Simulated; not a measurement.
EuAl2 (cubic Laves (MgCu2 type), Fd-3m), r²SCAN in a plane-wave PAW code, all energies at zero smearing, with the estimated change up to a 700 eV cutoff added, with one set of potentials and settings (totals compare only within such a set). Cell of 6 atoms (4 Al, 2 Eu): -19724.720 eV.

| element | reference phase | E (eV/atom) |
|---|---|---|
| Al | Fm-3m, 1 atoms in the cell | -540.4083 |
| Eu | P6_3/mmc, 2 atoms in the cell, spin-polarised | -8780.2119 |

Formation energy per atom, worked out: (-19724.720 − 4×(-540.4083) − 2×(-8780.2119))/6 = -0.444 eV/atom (-43 kJ per mol of atoms), at 0 K, without zero-point energy or fitted corrections.

The workflow started from an entry of the Crystallography Open Database (COD). Whether it is the stable phase at ambient conditions was not checked. The cell was relaxed with r²SCAN under the symmetry of its start; its stability against distortions is not shown here. The energy is that of the ferromagnetic state, which is not the lowest found: on a coarser mesh, an antiferromagnetic order (the two Eu atoms of the cell opposed) came out at -19724.731 eV per cell, against -19724.720 eV for the ferromagnetic one. The two lie so close that the formation energy hardly depends on the choice. Caveat: open 4f shells can settle in a state that is not the lowest. Other orbital occupations within this spin state were not tried. No Hubbard U is applied. The references are the lowest solids computed at this level, not always the standard phases. Scalar-relativistic: spin–orbit coupling is off unless named, which matters more the heavier the elements.

Potentials: the later of the program's two PAW sets.
